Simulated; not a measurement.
YbSi₂Rh₂:
```cif
data_Rh4Si4Yb2
_chemical_formula_sum 'Yb2 Si4 Rh4'
_space_group_name_H-M_alt 'I4/mmm'
_space_group_IT_number 139
_space_group_name_Hall '-I 4 2'
_cell_length_a 3.98163
_cell_length_b 3.98163
_cell_length_c 9.82194
_cell_angle_alpha 90.000
_cell_angle_beta 90.000
_cell_angle_gamma 90.000
loop_
_atom_site_label
_atom_site_type_symbol
_atom_site_symmetry_multiplicity
_atom_site_Wyckoff_symbol
_atom_site_fract_x
_atom_site_fract_y
_atom_site_fract_z
_atom_site_occupancy
Yb1 Yb 2 a 0.00000 0.00000 0.00000 1
Si1 Si 4 e 0.00000 0.00000 0.37699 1
Rh1 Rh 4 d 0.00000 0.50000 0.25000 1
```
(The calculation used a cell of 5 atoms; values per cell refer to that cell.)

Relaxed at zero pressure with DFT-LDA with PAW potentials.

### Question
The volume is lowered by 3 % and shape and atoms relax at that volume. What pressure results, and how do the axes share the change?

### Answer
5.3 GPa; a -1.0 %, b -1.0 %, c -1.1 %; the energy rises by 7 meV/atom.

### Question
Give the new structure.

### Answer

Space group I4/mmm (No. 139); a = b = 3.943 Å, c = 9.715 Å, α = β = γ = 90.00°

| atom | site | symmetry | x | y | z |
|---|---|---|---|---|---|
| Yb | 2a | 4/mmm | 0.0000 | 0.0000 | 0.0000 |
| Si | 4e | 4mm | 0.0000 | 0.0000 | 0.3781 |
| Rh | 4d | -4m2 | 0.0000 | 0.5000 | 0.2500 |

The phase is kept; no other phase was compared at this pressure.

The workflow started from a Materials Project entry (that database holds measured and hypothetical structures alike); the Crystallography Open Database copy checked does not list it. Its standing as an ambient phase is unchecked. The cell was relaxed with LDA under the symmetry of its start; whether a distortion lowers the energy is not shown. The run is not spin-polarised. The 4f shell is in the valence. No Hubbard U is applied. Spin–orbit coupling is left out wherever it is not named.

Potentials: the later of the program's two PAW sets.
